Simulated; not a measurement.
**LaAl$_{4}$Si$_{2}$Ir: settings compared**

input.yaml:

```yaml
crystal:
  lattice:
    - [4.205595, 0.0, 0.0]
    - [0.0, 4.205595, 0.0]
    - [0.0, 0.0, 8.291861]
  atoms:
    - { symbol: La, position: [0.0, 0.0, 0.5] }
    - { symbol: Ir, position: [0.0, 0.0, 0.0] }
    - { symbol: Al, position: [0.0, 0.5, 0.167] }
    - { symbol: Al, position: [0.5, 0.0, 0.167] }
    - { symbol: Al, position: [0.0, 0.5, 0.833] }
    - { symbol: Al, position: [0.5, 0.0, 0.833] }
    - { symbol: Si, position: [0.5, 0.5, 0.3578] }
    - { symbol: Si, position: [0.5, 0.5, 0.6422] }
  symmetry: { tolerance: 0.0003 }
kpoints:
  mp_grid: { grid: [4, 4, 2], shift: [0, 0, 0] }
magnetization:
  spin_polarized: false
scf:
  occupations: { method: fermi_dirac }
hamiltonian:
  pseudopotentials: { kind: paw }
  xc: r2scan
basis:
  ecutwfc: 500
output:
  forces: true
  stress: true
  eigenvalues: true
```

Run with:

```bash
dft run input.yaml --threads 1 --pin off --max-ram 2560MiB --backend cpu --events-out ev --progress --plain --runs-dir out
```

Origin of the cell: a known structure type with other elements, at an estimated volume, so it need not be a known compound.

The smearing width isn't typed, so it takes its default of 0.1 eV.

Output of this run (shortened):

```
SCF iter   1: F=—  HF=-21658.913611 eV  Δρ=1.05e-2  dr2=5.02e-1  dr2_τ=1.20e-1
SCF iter   2: F=—  HF=-21658.999504 eV  Δρ=4.56e-3  dr2=7.04e-2  dr2_τ=1.56e-2  defer=1
SCF iter   3: F=—  HF=-21658.994087 eV  Δρ=2.03e-3  dr2=2.09e-2  dr2_τ=1.31e-3  defer=1
SCF iter   4: F=—  HF=-21658.992529 eV  Δρ=5.96e-4  dr2=8.51e-4  dr2_τ=3.05e-5  defer=1
SCF iter   5: F=—  HF=-21658.992581 eV  Δρ=1.56e-4  dr2=1.49e-4  dr2_τ=1.52e-6  defer=1
SCF iter   6: F=—  HF=-21658.992587 eV  Δρ=7.30e-5  dr2=1.27e-5  dr2_τ=4.78e-7  defer=1
SCF iter   7: F=—  HF=-21658.992696 eV  Δρ=1.59e-5  dr2=6.22e-7  dr2_τ=5.45e-9  defer=1
SCF iter   8: F=-21658.992696 eV  HF=-21658.992696 eV  Δρ=3.99e-6  dr2=5.70e-8  dr2_τ=1.28e-9
SCF 1 converged in 8 iterations: F = -21658.992696 eV  dr2 = 5.70e-8
SCF converged after 8 iterations
Free energy (F): -21658.992696 eV
Harris-Foulkes:  -21658.992696 eV  (|F-HF|=1.43e-8)
Internal energy: -21658.920315 eV  (E = F + TS)
E sigma→0 (E₀):  -21658.956506 eV
Entropy (-TS):   -0.072380 eV (-9.048 meV/atom)
Fermi energy:    10.725836 eV
--- Per-component energies (eV) ---
  E_band       = -289.147747
  E_kinetic    = 994.009277
  E_local      = -2972.316647  (includes V_loc(G=0)·N_el)
  E_nonlocal   = 256.828938
  E_hartree    = 1220.092751
  E_xc         = -641.107324
  E_vxc        = -723.635510  (∫ρ·V_xc dr)
  E_paw        = -17619.958268  (= ΣΔE_a)
  E_vpaw       = -322.588832  (= ΣTr[D̂ρ^β])
  E_aug_tail   = -0.000000  (compensation charges beyond the density's cutoff)
  E_vtau       = 38.375924  (kinetic-family band-sum trace: ∫τ·v_τ [+ j·A + Jᵃ·Aᵃ] dr)
  E_ewald      = -2895.827363
  E_core_change = -0.641679  (= ΣΔE_core)
  E_smearing   = -0.072380  (= −TS)
  Σ components = -21658.992696   (vs F -21658.992696, Δ=0.00e0)
--- Forces (eV/Å), atoms counted from 1 ---
  atom   1  La    -0.000000    -0.000000     0.000000
[… 2 lines left out …]
  atom   4  Al     0.000000     0.000000    -0.165837
  atom   5  Al     0.000000     0.000000     0.165837
  atom   6  Al     0.000000     0.000000     0.165837
  atom   7  Si    -0.000000     0.000000     0.021698
  atom   8  Si     0.000000     0.000000    -0.021698
  max |Σ_I F_I| component: 0.0 eV/Å
--- Stress (GPa, compression-positive) ---
        1.476640       0.000000       0.000000
        0.000000       1.476640       0.000000
        0.000000       0.000000      -4.704678
  P = ⅓ Tr σ = -0.5838 GPa (-5.838 kbar)
```

The same input was run again with these changes:

1. `scf.occupations.method` fermi_dirac → gaussian; `scf.occupations.width` default → 0.005; `scf.mixing.algorithm` default → anderson; `scf.mixing.beta` default → 0.5
2. `accuracy` default → low; `basis.xc_grid` default → 1
3. `basis.ecutrho_ratio` default → 6
4. `kpoints.mp_grid.grid` [4, 4, 2] → [4, 3, 3]; `scf.max_iter` default → 80

| run | end | SCF iterations | P (GPa) | max force component (eV/Å) | moment (μB) | ΔE(σ→0) (meV/atom) |
| --- | --- | --- | --- | --- | --- | --- |
| base | converged | 8 | -0.58 | 0.166 | – | 0 |
| 1 | converged | 9 | -0.60 | 0.162 | – | -0.02 |
| 2 | converged | 8 | -0.62 | 0.130 | – | -0.67 |
| 3 | converged | 8 | -0.58 | 0.166 | – | 0.00 |
| 4 | converged | 8 | -0.49 | 0.133 | – | 7.39 |

Energies are compared only where functional, datasets, charge and starting cell are the same.

Not properties of the system: run 4 (a mesh that breaks the symmetry).

Caveats of the base run: no moments, though an odd count or open d shells may carry them; no spin-orbit coupling, though heavy elements are present; the k mesh is coarse if the cell is a metal.

Run 4: the k mesh keeps only part of the crystal's symmetry.

Time of the base run: 19 s on 1 thread of Arm Neoverse N1, with other jobs on the host, peak memory 0.71 GiB, from the program's own first density.
